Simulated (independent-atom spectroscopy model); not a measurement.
Simulated: angle-resolved photoelectron peak ratio of a uniform film on a substrate, with effective attenuation lengths from TPP-2M inelastic mean free paths (nominal band gaps) corrected for elastic scattering by the single-scattering albedo, Dirac-Hartree-Slater cross sections, magic-angle geometry in the dipole approximation. Angles are from the surface normal. Film GaP (3.94 g/cm³) on Si (2.33 g/cm³), photon energy 1253.6 eV, peaks Ga 3p3/2 (film) and Si 2s (substrate).

Attenuation lengths: 2.19 nm for the film peak in the film, 2.11 nm for the substrate peak in the film and 2.33 nm in the substrate.

Question: The model is R = R∞·[1 − exp(−d/(L_f cos θ))]/exp(−d/(L_s cos θ)), with L_f and L_s the lengths of the film and substrate peaks in the film, and R∞ = 0.9895 the ratio of the two bulk signals. How thick is the film?

```tsv
emission angle (°)	film/substrate ratio
0	0.245
10	0.249
20	0.262
30	0.288
40	0.332
45	0.364
50	0.408
55	0.468
```

Answer: d = 0.48 nm. At normal emission 1 − exp(−d/L_f) = 0.197 and exp(−d/L_s) = 0.796, which gives R ≈ 0.245.
